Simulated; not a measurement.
## Pressure gauges and gaskets: equation-of-state parameters at work

Screening note. Bulk modulus and its pressure derivative give the pressure that a small compression needs; a soft, simple solid makes a sensitive pressure gauge, a stiff one a good anvil or seat.

MgO serves as the reference. Hydrostatic compression by 5 % of the volume (V₀/V = 1.0526), no change of phase.

**Data**

Levels of theory: B₀, B₀′: r²SCAN, Birch–Murnaghan fit of energy against volume; volume per atom: r²SCAN, relaxed cell.

The figures follow from the printed values by these rules: linear estimate = B₀ × compression; P = (B₀/B₀′)[(V₀/V)^B₀′ − 1]; modulus under load = B₀ + B₀′P; relative pressure = P/P_ref.

| crystal | B₀ (GPa) | B₀′ | V (Å³/atom) | linear estimate (GPa) | Murnaghan pressure (GPa) | modulus there (GPa) | pressure (relative) |
|---|---|---|---|---|---|---|---|
| MgO (rock salt), reference | 167 | 4.1 | 9.29 | 8.4 | 9.527 | 206 | 1.00 |
| ZnGeAs2 (chalcopyrite) | 69.7 | 4.6 | 22.53 | 3.5 | 4.029 | 88.2 | 0.42 |
| CuGaSe2 (chalcopyrite) | 69.7 | 4.8 | 21.81 | 3.5 | 4.051 | 89.1 | 0.43 |
| Y2C (R-3m, hR3) | 63.7 | 4.2 | 23.16 | 3.2 | 3.644 | 79.0 | 0.38 |

Runs started from generated or typed cells of the structure named: MgO. Not checked to be the ambient phase: ZnGeAs2 (chalcopyrite); Y2C (R-3m, hR3). Spin–orbit coupling is left out unless named.

**Worked example**

The steps for ZnGeAs2 (chalcopyrite):

linear estimate: 69.7 × 5/100 = 3.5 GPa; P = (69.7/4.6) × (1.0526^4.6 − 1) = 4.029 GPa; modulus there: 69.7 + 4.6 × 4.029 = 88.2 GPa; relative pressure: 4.029/9.527 = 0.42.

**Result**

In order of relative pressure, highest first: MgO (1.00 ± 0.051), CuGaSe2 (0.43 ± 0.022) ≈ ZnGeAs2 (chalcopyrite) (0.42 ± 0.022), Y2C (R-3m, hR3) (0.38 ± 0.020). The ± follows from allowances picked for this note (B₀ 5 %, B₀′ 0.4), carried to first order and added in quadrature, each row's own inputs moving alone; ≈ joins neighbours closer than their two ± added in quadrature.

**Caveats**

B₀′ is the least certain number of such a fit, often by half a unit. Where several phases of a formula are at hand, those over 0.1 eV/atom above the lowest were not drawn (by r²SCAN where it compared them, else by the largest value; a layered or molecular lowest phase counts only with a dispersion term); other phases could lie lower still. Rows were sampled with a lean to familiar crystals, related or not, whatever their agreement with measurement; tables with many equal figures were not kept. Limits of the draw: no crystals of layers held together by dispersion (Y2C is a layered electride, bound by the electrons between its layers), B₀′ of 2 to 8; no unfamiliar magnets, and cubic perovskites only if shown or known to be stable. As a rule kept out of such tables: 4f compounds, open-shell compounds run without a Hubbard term, cells found unstable in the tests at hand, cells close to a higher symmetry, and runs set to a pressure or over 12 % in volume from the crystal's fullest run.
